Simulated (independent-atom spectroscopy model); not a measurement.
Calculated for a thin film: kinematic factor at the mean atomic weight, Rutherford cross section in the laboratory frame with L'Ecuyer screening, area = atoms × cross section. Energy loss, isotope splitting and nuclear resonances are left out, resolution is ideal, and atoms about as light as the ion give no peak. Conditions: 1.5 MeV ⁴He ions, scattering angle 170°.

Q: Which composition gives this spectrum?

```csv
energy (keV),relative intensity
1205,14.9
1285,29.4
1364,100.0
```

In this model the signal per atom, relative to the largest, is 0.223 for the peak at 1205, 0.441 for the peak at 1285, 1.00 for the peak at 1364.

A. Er₂GeRh₃
B. ErGeRh
C. ErGe₂Rh₂
D. Er₃Ge₂Rh₂

A: D. Assignments: 1205 Ge, 1285 Rh, 1364 Er. Intensity over signal per atom gives Ge 14.9/0.223 ≈ 67, Rh 29.4/0.441 ≈ 67, Er 100.0/1.00 ≈ 100, in the ratio 2 : 2 : 3.
